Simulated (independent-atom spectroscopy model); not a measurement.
Simulated for a thin specimen: atoms × partial cross section (first Born approximation, Dirac-Hartree-Slater continuum), single scattering, no white lines or giant resonances. Listed are K, p, d and f edges from 35 to 3200 eV; where a pair is split by more than 0.35 of the window only the lower edge is given, and overlap of windows is ignored. Conditions: 100 keV beam, collection semi-angle 10 mrad, window 100 eV.

Question: Which composition gives this spectrum?

```
edge (eV)  relative intensity
       47               100.0
      226                 9.1
      401                 2.4
      532                11.4
      639                 5.9
     1735                0.32
     2194               0.050
```

In this model the signal per atom, relative to the largest, is 1.00 for the peak at 47, 0.0912 for the peak at 226, 0.0285 for the peak at 532.

A. Ta₂Mn₄O₉
B. Ta₂Mn₂O₃
C. Ta₂MnO₆
D. TaMnO₄

Answer: D. Assignments: 47 Mn M2,3, 226 Ta N4,5, 401 Ta N3, 532 O K, 639 Mn L2,3, 1735 Ta M5, 2194 Ta M3. Intensity over signal per atom gives Mn 100.0/1.00 ≈ 100, Ta 9.1/0.0912 ≈ 100, O 11.4/0.0285 ≈ 400, in the ratio 1 : 1 : 4.
